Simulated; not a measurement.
## CaTl, a database entry at a rescaled volume

```
CELL_PARAMETERS angstrom
3.83272 0.00000 0.00000
0.00000 3.83272 0.00000
0.00000 0.00000 3.83272
ATOMIC_POSITIONS crystal
Ca 0.00000 0.00000 0.00000
Tl 0.50000 0.50000 0.50000
```

Method: PBE, no spin polarisation; PAW, plane waves to 420 eV, 9×9×9 Γ-centred mesh, fermi-dirac occupations (width 0.1 eV), atoms fixed.

Problem. What happens at the Fermi level?

Solution. It is a metal, with about 1 states/eV a cell as the mean within 0.25 eV of the Fermi level, mostly Tl p (74 %).

Problem. Describe some of the short contacts.

Solution. Ca–Tl at 3.32 Å: least valence density 0.10 e/Å³ and ELF 0.08 there. Ca–Ca at 3.83 Å: least valence density 0.05 e/Å³ and ELF 0.14 there. Tl–Tl at 3.83 Å: least valence density 0.10 e/Å³ and ELF 0.31 there. These are pseudo-fields; inside the PAW spheres they differ from the all-electron ones.

Problem. What is the formation energy?

Solution. -0.43 eV an atom against the elements' usual phases (free molecules for gases, crystals otherwise, with no correction for O₂ or N₂), so it is bound against them; other compounds may still compete. Relaxing would lower it.

Problem. What does the stress say?

Solution. The pressure is 2.1 GPa (compression positive), so with the atoms held at these fractions the cell would first expand.

Problem. Give the Bader charges.

Solution. Bader charges in e: Ca +1.24, Tl -1.24. In the mean Ca gives up most and Tl takes most.

Origin: a database entry at a rescaled volume.

The run behind this (2 atoms in its input) took 9.1 s of wall time on one thread (processor not recorded). The program was a development build.
